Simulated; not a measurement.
A run. Input:

Input:
```yaml
crystal:
  lattice:
    - [2.8814484581, 0.0, 0.0]
    - [-1.440724229, 2.5206137014, 0.0]
    - [0.0, 0.0, 37.0]
  periodic: [true, true, false]
  atoms:
    - { symbol: O, position: [0.3333333333, 0.6666666667, 0.4309163721] }
    - { symbol: Mo, position: [0.6666666667, 0.3333333333, 0.4628318762] }
    - { symbol: C, position: [0.0, 0.0, 0.5004871172] }
    - { symbol: Mo, position: [0.3333333333, 0.6666666667, 0.5363530748] }
    - { symbol: O, position: [0.0, 0.0, 0.5690836279] }
kpoints:
  mp_grid: { grid: [24, 24, 1] }
basis: { xc_grid: 2 }
hamiltonian:
  xc: pbe
  pseudopotentials: { kind: paw }
scf:
  occupations: { method: gaussian, width: 0.05 }
relax:
  f_tol: 0.005
  max_steps: 150
output:
  eigenvalues: true
  stress: true
  write_potential: true
  volumetric_format: []
```

Output (shortened):

```
WARN output.stress: scf.convergence.dr2_threshold = 2.5e-8 eV (the default of a walk held to its f_tol) is looser than the 5e-10 eV advised for a printed …
Pseudopotential: O, paw, valence charge 6
Pseudopotential: Mo, paw, valence charge 14
Pseudopotential: C, paw, valence charge 4
Functional definition: PBE
Crystal: 5 atoms, lattice volume = 268.732 Å³
Basis set: ecut = 420 eV, 5239 PW (Γ), exchange–correlation on 40×40×500 points (8 copies of the dense FFT grid, shifted against one another)
Bands: 27, of which v1, the nominal top of the filled ones, is band 22 counted from 1 (21 counted from 0)
Symmetry: 2 space group operations
Space group: Cm (ITA 8), of the structure as read, at distance tolerance 6.5e-5 Å
k-points: 157 of 576 (time reversal used)
SCF iter   1: F=—  HF=-11297.726656 eV  |F-HF|=—  |Δ(HF+E_count)|=         —  Δρ=5.67e-3  dr2=1.75e-1  ethr=1.77e-3  ⟨swp⟩=17.5  Hψ=37542  notcnv=0
preconditioner: auto → LDOS
SCF iter   2: F=—  HF=-11297.724480 eV  |F-HF|=—  |Δ(HF+E_count)|=   2.18e-3  Δρ=2.81e-3  dr2=4.80e-2  ethr=3.98e-4  ⟨swp⟩=4.0  Hψ=10824  notcnv=0  defer=125
SCF iter   3: F=—  HF=-11297.718691 eV  |F-HF|=—  |Δ(HF+E_count)|=   5.79e-3  Δρ=1.01e-3  dr2=1.06e-2  ethr=1.09e-4  ⟨swp⟩=3.8  Hψ=10414  notcnv=0  defer=125
SCF iter   4: F=—  HF=-11297.718050 eV  |F-HF|=—  |Δ(HF+E_count)|=   6.40e-4  Δρ=3.35e-4  dr2=9.26e-4  ethr=2.41e-5  ⟨swp⟩=3.0  Hψ=7093  notcnv=0  defer=125
SCF iter   5: F=—  HF=-11297.717965 eV  |F-HF|=—  |Δ(HF+E_count)|=   8.48e-5  Δρ=1.05e-4  dr2=9.52e-5  ethr=2.11e-6  ⟨swp⟩=3.7  Hψ=9684  notcnv=0  defer=125
SCF iter   6: F=—  HF=-11297.717952 eV  |F-HF|=—  |Δ(HF+E_count)|=   1.29e-5  Δρ=3.54e-5  dr2=7.29e-6  ethr=2.16e-7  ⟨swp⟩=3.6  Hψ=8899  notcnv=0  defer=125
iter 7 did not close the SCF: its close was put off until two iterations running show no level that it waits for move by more than its bar …
SCF iter   7: F=-11297.717957 eV  HF=-11297.717957 eV  |F-HF|=6.70e-7  |Δ(HF+E_count)|=   4.09e-6  Δρ=9.21e-6  dr2=2.84e-7  ethr=1.42e-9  ⟨swp⟩=25.8  Hψ=64123  notcnv=0
iter 8 did not close the SCF: its close was put off until two iterations running show no level that it waits for move by more than its bar …
SCF iter   8: F=-11297.717957 eV  HF=-11297.717957 eV  |F-HF|=2.01e-7  |Δ(HF+E_count)|=   6.71e-7  Δρ=2.90e-6  dr2=1.86e-8  ethr=6.45e-10  ⟨swp⟩=14.3  Hψ=47779  notcnv=0
SCF iter   9: F=-11297.717957 eV  HF=-11297.717957 eV  |F-HF|=5.26e-8  |Δ(HF+E_count)|=   1.60e-7  Δρ=6.34e-7  dr2=1.21e-9  ethr=4.23e-11  ⟨swp⟩=13.5  Hψ=43914  notcnv=0
SCF 1 converged in 9 iterations: F = -11297.717957 eV  dr2 = 1.21e-9
relax step   1: F+E_penalty+E_count = -11297.71795740 eV  Δ(F+E_penalty+E_count) = +0.000e0 eV  max|allowed force component| = 1.686e-1 eV/Å  Δτ_max = 0.0000 Å  (9 SCF iters, dr2 threshold 6.25e-7 eV, accepted)
Crystal: 5 atoms, lattice volume = 268.732 Å³
iter 1 solved again at ethr=5.10e-6 eV; its pass at ethr=3.10e-3 eV (dr2=2.24e-3 eV) is discarded
SCF iter   1: F=—  HF=-11297.720462 eV  |F-HF|=—  |Δ(HF+E_count)|=         —  Δρ=1.15e-3  dr2=2.16e-3  ethr=5.10e-6  ⟨swp⟩=3.2  Hψ=16778  notcnv=0  defer=127
preconditioner: auto → LDOS
SCF iter   2: F=—  HF=-11297.720189 eV  |F-HF|=—  |Δ(HF+E_count)|=   2.73e-4  Δρ=7.14e-4  dr2=1.17e-3  ethr=4.92e-6  ⟨swp⟩=3.9  Hψ=10217  notcnv=0  defer=127
SCF iter   3: F=—  HF=-11297.719910 eV  |F-HF|=—  |Δ(HF+E_count)|=   2.79e-4  Δρ=2.04e-4  dr2=1.18e-4  ethr=2.66e-6  ⟨swp⟩=3.0  Hψ=7595  notcnv=0  defer=127
SCF iter   4: F=—  HF=-11297.719915 eV  |F-HF|=—  |Δ(HF+E_count)|=   5.30e-6  Δρ=5.37e-5  dr2=8.16e-6  ethr=2.68e-7  ⟨swp⟩=3.5  Hψ=8689  notcnv=0  defer=127
SCF iter   5: F=-11297.719920 eV  HF=-11297.719919 eV  |F-HF|=1.65e-6  |Δ(HF+E_count)|=   3.25e-6  Δρ=1.34e-5  dr2=6.81e-7  ethr=4.04e-9  ⟨swp⟩=27.9  Hψ=62287  notcnv=0
SCF 2 converged in 5 iterations: F = -11297.719920 eV  dr2 = 6.81e-7
  Residual-converged pass: ⟨swp⟩=1.0  Hψ=4868  notcnv=0  max |occ|·‖R‖ = 7.1e-9 eV (tolerance 1.0e-8 eV)  dr2=6.81e-7  dr2_onsite=1.37e-8  max |Δocc| = 3.5e-10
relax step   2: F+E_penalty+E_count = -11297.71992018 eV  Δ(F+E_penalty+E_count) = -1.963e-3 eV  max|allowed force component| = 6.518e-2 eV/Å  Δτ_max = 0.0159 Å  (5 SCF iters, dr2 threshold 1.78e-6 eV, accepted)
Crystal: 5 atoms, lattice volume = 268.732 Å³
SCF iter   1: F=—  HF=-11297.720146 eV  |F-HF|=—  |Δ(HF+E_count)|=         —  Δρ=2.29e-4  dr2=1.03e-4  ethr=2.17e-6  ⟨swp⟩=3.1  Hψ=10334  notcnv=0
preconditioner: auto → LDOS
SCF iter   2: F=—  HF=-11297.720118 eV  |F-HF|=—  |Δ(HF+E_count)|=   2.87e-5  Δρ=1.42e-4  dr2=4.34e-5  ethr=2.33e-7  ⟨swp⟩=4.1  Hψ=12778  notcnv=0
SCF iter   3: F=—  HF=-11297.720107 eV  |F-HF|=—  |Δ(HF+E_count)|=   1.04e-5  Δρ=3.81e-5  dr2=3.93e-6  ethr=9.87e-8  ⟨swp⟩=3.4  Hψ=9214  notcnv=0
SCF iter   4: F=—  HF=-11297.720109 eV  |F-HF|=—  |Δ(HF+E_count)|=   1.46e-6  Δρ=9.43e-6  dr2=3.41e-7  ethr=8.92e-9  ⟨swp⟩=3.4  Hψ=8656  notcnv=0
SCF iter   5: F=-11297.720109 eV  HF=-11297.720109 eV  |F-HF|=1.29e-7  |Δ(HF+E_count)|=   1.16e-7  Δρ=2.17e-6  dr2=1.31e-8  ethr=6.04e-10  ⟨swp⟩=23.4  Hψ=55744  notcnv=0
SCF 3 converged in 5 iterations: F = -11297.720109 eV  dr2 = 1.31e-8
relax step   3: F+E_penalty+E_count = -11297.72010898 eV  Δ(F+E_penalty+E_count) = -1.888e-4 eV  max|allowed force component| = 1.627e-2 eV/Å  Δτ_max = 0.0030 Å  (5 SCF iters, dr2 threshold 2.66e-7 eV, accepted)
Crystal: 5 atoms, lattice volume = 268.732 Å³
SCF iter   1: F=—  HF=-11297.720164 eV  |F-HF|=—  |Δ(HF+E_count)|=         —  Δρ=1.33e-4  dr2=3.39e-5  ethr=9.43e-7  ⟨swp⟩=2.9  Hψ=10173  notcnv=0
preconditioner: auto → LDOS
SCF iter   2: F=—  HF=-11297.720167 eV  |F-HF|=—  |Δ(HF+E_count)|=   3.36e-6  Δρ=6.36e-5  dr2=8.58e-6  ethr=7.72e-8  ⟨swp⟩=3.8  Hψ=11909  notcnv=0
SCF iter   3: F=—  HF=-11297.720139 eV  |F-HF|=—  |Δ(HF+E_count)|=   2.78e-5  Δρ=9.50e-6  dr2=2.68e-7  ethr=1.95e-8  ⟨swp⟩=3.3  Hψ=9339  notcnv=0
SCF iter   4: F=—  HF=-11297.720140 eV  |F-HF|=—  |Δ(HF+E_count)|=   2.62e-7  Δρ=4.33e-6  dr2=7.78e-8  ethr=5.68e-11  ⟨swp⟩=23.3  Hψ=56660  notcnv=0
SCF iter   5: F=-11297.720140 eV  HF=-11297.720140 eV  |F-HF|=5.18e-8  |Δ(HF+E_count)|=   4.09e-8  Δρ=8.49e-7  dr2=3.02e-9  ethr=5.68e-11  ⟨swp⟩=15.3  Hψ=42389  notcnv=0
SCF 4 converged in 5 iterations: F = -11297.720140 eV  dr2 = 3.02e-9
relax step   4: F+E_penalty+E_count = -11297.72013961 eV  Δ(F+E_penalty+E_count) = -3.063e-5 eV  max|allowed force component| = 6.287e-3 eV/Å  Δτ_max = 0.0023 Å  (5 SCF iters, accepted)
Crystal: 5 atoms, lattice volume = 268.732 Å³
SCF iter   1: F=—  HF=-11297.720154 eV  |F-HF|=—  |Δ(HF+E_count)|=         —  Δρ=3.80e-5  dr2=2.75e-6  ethr=6.47e-8  ⟨swp⟩=2.9  Hψ=10169  notcnv=0
preconditioner: auto → LDOS
SCF iter   2: F=—  HF=-11297.720142 eV  |F-HF|=—  |Δ(HF+E_count)|=   1.19e-5  Δρ=1.91e-5  dr2=6.95e-7  ethr=6.25e-9  ⟨swp⟩=4.2  Hψ=12611  notcnv=0
SCF iter   3: F=-11297.720142 eV  HF=-11297.720142 eV  |F-HF|=6.01e-8  |Δ(HF+E_count)|=   9.88e-8  Δρ=2.34e-6  dr2=1.36e-8  ethr=5.68e-11  ⟨swp⟩=19.0  Hψ=57844  notcnv=0
SCF 5 converged in 3 iterations: F = -11297.720142 eV  dr2 = 1.36e-8
relax step   5: F+E_penalty+E_count = -11297.72014219 eV  Δ(F+E_penalty+E_count) = -2.581e-6 eV  max|allowed force component| = 4.038e-4 eV/Å  Δτ_max = 0.0007 Å  (3 SCF iters, accepted)
WARN: The output density's exchange-correlation potential varies sharply where the density is thin …
the relaxation is at rest under the 2 symmetry operations that the run kept from its start: a minimum is not shown …
SCF converged after 3 iterations
Stability not checked: this state was not tested for a lower state beside it, because too few of the mixer's solves of this state at the end of the SCF gave a …
Free energy (F): -11297.720142 eV
Harris-Foulkes:  -11297.720142 eV  (|F-HF|=6.01e-8)
Internal energy: -11297.717356 eV  (E = F + TS)
E sigma→0 (E₀):  -11297.718749 eV
Entropy (-TS):   -0.002786 eV (-0.557 meV/atom)
Fermi energy:    -7.003235 eV
--- Per-component energies (eV) ---
  E_band       = -1171.720594
  E_kinetic    = 1320.820526
  E_local      = -175836.190435  (includes V_loc(G=0)·N_el)
  E_nonlocal   = 405.149971
  E_hartree    = 87003.768656
  E_xc         = -563.027833
  E_vxc        = -706.546803  (∫ρ·V_xc dr)
  E_paw        = -6815.300796  (= ΣΔE_a)
  E_vpaw       = -362.485725  (= ΣTr[D̂ρ^β])
  E_aug_tail   = 0.004945  (compensation charges beyond the density's cutoff)
  E_ewald      = 83187.057609
  E_smearing   = -0.002786  (= −TS)
  E_closure    = 0.000000  (closes the sum)
  Σ components = -11297.720142   (vs F -11297.720142, Δ=0.00e0)
  [band-id]    e_kinetic+e_local+e_nonlocal+2·e_hartree+e_vxc+e_vpaw+e_augmentation_tail = -1171.710208   (vs E_band -1171.720594, Δ=1.04e-2)
--- Forces (eV/Å), atoms counted from 1 ---
  atom   1  O      0.00000000     0.00038671     0.00004027
  atom   2  Mo     0.00000000    -0.00038246    -0.00022976
  atom   3  C      0.00000000     0.00008013     0.00016612
  atom   4  Mo     0.00000000    -0.00025069     0.00001703
  atom   5  O      0.00000000     0.00008076    -0.00004447
  max |Σ_I F_I| component: 8.55e-5 eV/Å
--- 2D stress c σ (N/m, compression-positive) ---
        3.000473       0.000000       0.000000
        0.000000       0.881995       0.000000
        0.000000       0.000000       0.000000
  P = ½ c Tr σ = 1.9412 N/m
--- Band table (eV; the first three rows and the last of 157) ---
  k-point 0: bands = ["-68.9933", "-68.6758", "-43.1564", "-42.7939", "-42.7123", "-42.6862", "-42.3344", "-42.3171", "-26.1352", "-25.5663", "-19.4017", "-14.3682", "-12.5248", "-12.3747", "-12.2665", "-11.4362", "-11.3419", "-9.3653", "-9.2895", "-9.1289", …
  k-point 1: bands = ["-68.9913", "-68.6738", "-43.1523", "-42.7934", "-42.7271", "-42.6897", "-42.3508", "-42.3205", "-26.1245", "-25.5558", "-19.3930", "-14.3290", "-12.5848", "-12.3388", "-12.2451", "-11.4579", "-11.3219", "-9.5262", "-9.3502", "-9.0761", …
  k-point 2: bands = ["-68.9853", "-68.6679", "-43.1403", "-42.8034", "-42.7590", "-42.6998", "-42.3986", "-42.3304", "-26.0943", "-25.5257", "-19.3665", "-14.2159", "-12.6999", "-12.3017", "-12.1850", "-11.4987", "-11.2660", "-9.8672", "-9.5062", "-9.0515", …
  k-point 156: bands = ["-68.8666", "-68.5513", "-43.4757", "-43.1339", "-43.0808", "-42.8867", "-42.7039", "-42.6427", "-25.7015", "-25.0911", "-18.3802", "-13.5900", "-13.1856", "-13.0257", "-12.6036", "-11.7249", "-11.4346", "-11.0830", "-10.4223", …
--- Relaxed structure (5 steps of the walk, 5 accepted, 0 SCFs on fresh bases) ---
  F+E_penalty+E_count = -11297.72014219 eV   max|allowed force component| = 4.038e-4 eV/Å
  cell:  # Å, volume = 268.7317 Å³
    - [2.8814484581, -2.8578815857018533e-11, 0.0]
    - [-1.440724229025, 2.5206137014142893, 0.0]
    - [0.0, 0.0, 37.0]
  atoms:
    - { symbol: O, position: [0.3357537998160049, 0.6715075996320098, 0.43054485209101856] }
    - { symbol: Mo, position: [0.6677009257917308, 0.3354018515834615, 0.46271620677484304] }
    - { symbol: C, position: [-0.000952394000528954, -0.001904788001057908, 0.5005221591908023] }
    - { symbol: Mo, position: [0.33191285706288715, 0.6638257141257743, 0.5365334503560361] }
    - { symbol: O, position: [-0.0010818553200939254, -0.0021637106401878508, 0.5693553997873002] }
```

Cost: very roughly 8 core-minutes on shared cores.

This run is a variant of the relaxed cell: strain -1 % along x, +0 % along y, atoms relaxed.

The layer was typed in or built on a layer type; whether it exists free-standing was not checked. The strained cell keeps its size and symmetry.

Potentials: the later of the program's two PAW sets.

The program is a plane-wave DFT code.
